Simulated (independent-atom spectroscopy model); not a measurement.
## X-ray reflectivity of PbS / SiO₂

Model calculation of the specular X-ray reflectivity by Parratt recursion with Névot-Croce roughness and Henke factors; no beam divergence or background; θ is the grazing angle of incidence, not 2θ. Photon energy 17479.3 eV; layers from the top.

| layer | density (g/cm³) | thickness (nm) | roughness of its top (nm) |
| --- | --- | --- | --- |
| PbS | 7.14 | 3.84 | 0.89 |
| SiO₂ | 2.2 | substrate | 0.87 |

(θ (°), log₁₀ R): (0.100, -0.21), (0.150, -0.83), (0.200, -1.22), (0.250, -1.60), (0.300, -2.00), (0.350, -2.43), (0.400, -2.93), (0.450, -3.52), (0.500, -4.27), (0.550, -5.16), (0.600, -5.15), (0.650, -5.02), (0.700, -5.09), (0.750, -5.30), (0.800, -5.60), (0.850, -5.99), (0.900, -6.47), (0.950, -7.06), (1.000, -7.82), (1.050, -8.92)

The reflectivity stays below one half from 0.15° on. Away from its ends the grid shows 1 minimum deeper than 0.02 in log₁₀ R, and log₁₀ R is -8.9 at 1.05°.
